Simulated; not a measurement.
**Varying the input for Sr**

All trials start from this input:

```yaml
crystal:
  lattice:
    - [10.9876299658, 0.0, 0.0]
    - [-5.4938149829, 9.5155666777, 0.0]
    - [0.0, 0.0, 4.42111191]
  atoms:
    - { symbol: Sr, position: [0.0, 0.0, 0.0] }
basis:
  ecutwfc: 420
kpoints:
  mp_grid: { grid: [3, 3, 4] }
hamiltonian:
  xc: pbe
scf:
  occupations: { method: gaussian, width: 0.1 }
output:
  forces: true
  stress: true
  eigenvalues: true
```

Command:

```bash
dft run input.yaml --threads 1 --pin off --max-ram 1331MiB --backend cpu --events-out ev --progress --plain --runs-dir out
```

The run converges in 6 SCF iterations on 9 irreducible k-points: pressure 0.07 GPa.

Settings here are deliberately varied, not converged. Each trial's input is given as a difference from the reference's; energies are extrapolated to zero smearing where there is one, and pressure is positive in compression.


```diff
 crystal:
   atoms:
-    - { symbol: Sr, position: [0.0, 0.0, 0.0] }
+    - { symbol: Sr, position: [0.0564791373, -0.0543064947, -0.0263622286] }
 basis:
-  ecutwfc: 420
+  ecutwfc: 92.0
 kpoints:
-  mp_grid: { grid: [3, 3, 4] }
+  mp_grid: { grid: [3, 3, 2], shift: [0.25, 0.25, 0.25] }
 scf:
+  max_iter: 100
```

The run converges in 7 SCF iterations on 12 irreducible k-points: energy 16.85 eV per atom above the reference, pressure 0.02 GPa (unreliable at so low a cutoff), gap on the sampled k-points 1.44 eV. It warns that the cutoff lies under the recommended one, 420 eV for these potentials; that the mesh lowers the symmetry.

Trial 2:

```diff
 basis:
-  ecutwfc: 420
+  ecutwfc: "12 Ha"
```

The run converges in 6 SCF iterations on 9 irreducible k-points: energy 0.35 meV per atom above the reference, pressure 0.07 GPa. It warns that the cutoff lies under the recommended one, 420 eV for these potentials.

Trial 3:

```diff
 crystal:
   atoms:
-    - { symbol: Sr, position: [0.0, 0.0, 0.0] }
+    - { symbol: Sr, position: [0.929, 0.543, 0.633] }
 hamiltonian:
-  xc: pbe
+  xc: scan
+  hubbard: { sites: [{ species: Fe, l: d, u_eff: 4.0 }] }
 scf:
+  max_iter: 86
```

The program refuses the input:

```text
Error: YAML parse error: error: line 13 column 7: hamiltonian.xc: unknown variant `scan`, expected one of `lda`, `lda-pw`, `pw92`, `pbe`, `pbesol`, `rpbe`, `revpbe`, `blyp`, `pbe0`, `revpbe0`, `b3lyp`, `b3lyp5`, `hse06`, `wpbeh`, `hiss`, `lc_wpbe`, `cam_b3lyp`, `hf`, `r2scan` …
```

Next try, with these keys changed back:

```diff
 hamiltonian:
-  xc: scan
+  xc: pbe
```

The program refuses the input:

```text
Error: inconsistent input (hamiltonian.hubbard.sites[].species, crystal.atoms): hamiltonian.hubbard: Fe is not a species of this cell
```

Next try, with these keys changed back:

```diff
 hamiltonian:
-  hubbard: { sites: [{ species: Fe, l: d, u_eff: 4.0 }] }
```

The run converges in 6 SCF iterations on 9 irreducible k-points: the reference's energy to 0.01 meV per atom, pressure 0.07 GPa.

Trial 4:

```diff
 kpoints:
-  mp_grid: { grid: [3, 3, 4] }
+  mp_grid: { grid: [1, 1, 5], shift: [0.5, 0.5, 0.5] }
```

The run converges in 7 SCF iterations on 3 irreducible k-points: energy 31.3 meV per atom below the reference, pressure 0.06 GPa. It warns that the mesh lowers the symmetry.

Trial 5 (volume scaled):

```diff
 crystal:
   lattice:
-    - [10.9876299658, 0.0, 0.0]
-    - [-5.4938149829, 9.5155666777, 0.0]
-    - [0.0, 0.0, 4.42111191]
+    - [10.8803726079, 0.0, 0.0]
+    - [-5.4401863039, 9.4226790811, 0.0]
+    - [0.0, 0.0, 4.3779545791]
 hamiltonian:
+  dispersion: d3bj
 scf:
+  max_iter: 80
+  convergence: { dr2_threshold: "1e-6 eV" }
+accuracy: high
```

The run converges in 6 SCF iterations on 9 irreducible k-points: pressure 0.13 GPa. It warns that the SCF threshold is loose for the forces; that the SCF threshold is loose for the stress.

Trial 6 (the one atom moved, which only shifts the crystal as a whole):

```diff
 crystal:
   atoms:
-    - { symbol: Sr, position: [0.0, 0.0, 0.0] }
+    - { symbol: Sr, position: [-0.001649894, -0.0090666276, -0.0051469289] }
+  symmetry: { time_reversal: false }
 kpoints:
-  mp_grid: { grid: [3, 3, 4] }
+  mp_grid: { kspacing: 1.1 }
 hamiltonian:
+  dispersion: d3bj
```

The program refuses the input:

```text
Error: inconsistent input (crystal.symmetry.time_reversal, crystal.symmetry.detect): time_reversal: false is refused where crystal.symmetry.detect is not typed false — with detection left on, false cannot take time reversal from the run: detection, or the section that takes its place, decides whether it is kept …
```

Next try, with these keys changed back:

```diff
 crystal:
   atoms:
-    - { symbol: Sr, position: [-0.001649894, -0.0090666276, -0.0051469289] }
+    - { symbol: Sr, position: [0.0, 0.0, 0.0] }
```

The message stays the same; the change is kept.

Next try, with these keys changed back:

```diff
 crystal:
-  symmetry: { time_reversal: false }
```

The run converges in 6 SCF iterations on 2 irreducible k-points: pressure 0.17 GPa.

Trial 7:

```diff
 basis:
-  ecutwfc: 420
+  ecutwfc: high
 hamiltonian:
-  xc: pbe
+  xc: pw92
 scf:
+  n_extra_bands: 2000
+  max_iter: 93
```

The program refuses the input:

```text
Error: YAML parse error: error: line 9 column 12: expected `<number> [<unit>]`, got `high`
```

Trial 8:

```diff
 kpoints:
-  mp_grid: { grid: [3, 3, 4] }
+  mp_grid: { grid: [3, 3, 1] }
 scf:
+  lower_state_search: "off"
 output:
-  forces: true
-  stress: true
+  forces: false
+  stress: false
```

The run converges in 6 SCF iterations on 3 irreducible k-points: energy 1.59 eV per atom below the reference, gap on the sampled k-points 2.34 eV.